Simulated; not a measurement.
The relaxed structure here is a generated cell of Bi2Se3: the first start was made by a random draw of sites in a space group, and the end was not matched to a known phase here, so it may be hypothetical. Known forms of Bi2Se3 include space group No. 166.

A relaxed structure of Bi2Se3. Computed with r2SCAN (plane waves to 500 eV, PAW, scalar-relativistic).

```xyz
10
Lattice="6.9172 0.0000 0.0000 0.0000 6.9172 0.0000 0.0000 0.0000 6.9172" Properties=species:S:1:pos:R:3 pbc="T T T"
Bi     1.7293     1.7293     1.7293
Bi     5.1879     5.1879     1.7293
Bi     5.1879     1.7293     5.1879
Bi     1.7293     5.1879     5.1879
Se     0.0000     3.4586     3.4586
Se     3.4586     0.0000     3.4586
Se     3.4586     3.4586     0.0000
Se     0.0000     3.4586     0.0000
Se     3.4586     0.0000     0.0000
Se     0.0000     0.0000     3.4586
```

Task: Determine the symmetry and give the standard cell with its independent sites.

Result: Space group Pn-3m, origin choice 1 (No. 224); a = b = c = 6.9172 Å, α = β = γ = 90.00°

```csv
atom,site,symmetry,x,y,z
Bi,4b,.-3m,0.2500,0.2500,0.2500
Se,6d,-42.m,0.0000,0.0000,0.5000
```

Task: Give the shortest distances between elements (the closest pairs, up to four, under 3.6 Å).

Result: Bi–Se 3.00 Å; Se–Se 3.46 Å.

* **Volume per atom**: 33.10 Å³
* **Density**: 6.57 g/cm³
* **Band gap**: no gap (metallic)
* **Density of states at the Fermi level**: about 0.38 states/eV/atom (0.05 eV Fermi–Dirac broadening, 7×7×7 k-mesh)

No spin polarisation in the result.

The run could not lose the symmetry of its start, so the end can be a saddle point.

All atoms sit on sites fixed by symmetry, so only the cell could relax.
